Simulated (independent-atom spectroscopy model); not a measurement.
Model calculation of the angle-resolved photoelectron peak ratio of a uniform film on a substrate, with effective attenuation lengths from TPP-2M inelastic mean free paths (nominal band gaps) corrected for elastic scattering by the single-scattering albedo, Dirac-Hartree-Slater cross sections, magic-angle geometry in the dipole approximation. Angles are from the surface normal. Film InSb (5.56 g/cm³) on SiC (3.21 g/cm³), photon energy 5414.7 eV, peaks Sb 2p3/2 (film) and Si 1s (substrate).

Attenuation lengths: 2.48 nm for the film peak in the film, 6.11 nm for the substrate peak in the film and 5.94 nm in the substrate.

Q: The model is R = R∞·[1 − exp(−d/(L_f cos θ))]/exp(−d/(L_s cos θ)), with L_f and L_s the lengths of the film and substrate peaks in the film, and R∞ = 0.8807 the ratio of the two bulk signals. How thick is the film?

```
emission angle (°)  film/substrate ratio
                 0                 0.140
                10                 0.142
                20                 0.149
                30                 0.161
                40                 0.182
                45                 0.197
                50                 0.216
                55                 0.242
```

A: d = 0.40 nm. At normal emission 1 − exp(−d/L_f) = 0.149 and exp(−d/L_s) = 0.937, which gives R ≈ 0.140.
